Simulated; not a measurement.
Q: TaSi₂ in space group P6_422 (No. 181; Ta on 3c, Si on 6i) is relaxed with PBE in a plane-wave PAW code. What lattice parameters of the conventional cell result?

A: a = 4.807 Å, c = 6.595 Å.

Q: Give the free coordinates with the occupied sites.

A: In one choice of origin and axes:

| atom | site | symmetry | x | y | z |
|---|---|---|---|---|---|
| Ta | 3c | 222 | 0.5000 | 0.0000 | 0.0000 |
| Si | 6i | ..2 | 0.1588 | 0.3175 | 0.0000 |

Q: Is it a metal or does it have a gap at this level?

A: No gap at this level.

The workflow started from a Materials Project entry (that database holds measured and hypothetical structures alike); the Crystallography Open Database files this formula in space group No. 181, but the cells were not matched. Whether it is the stable phase at ambient conditions was not checked. The cell was relaxed with PBE under the symmetry of its start; its stability against distortions is not shown here. No spin polarisation was allowed. Spin–orbit coupling is left out wherever it is not named.

Potentials: the later of the program's two PAW sets.
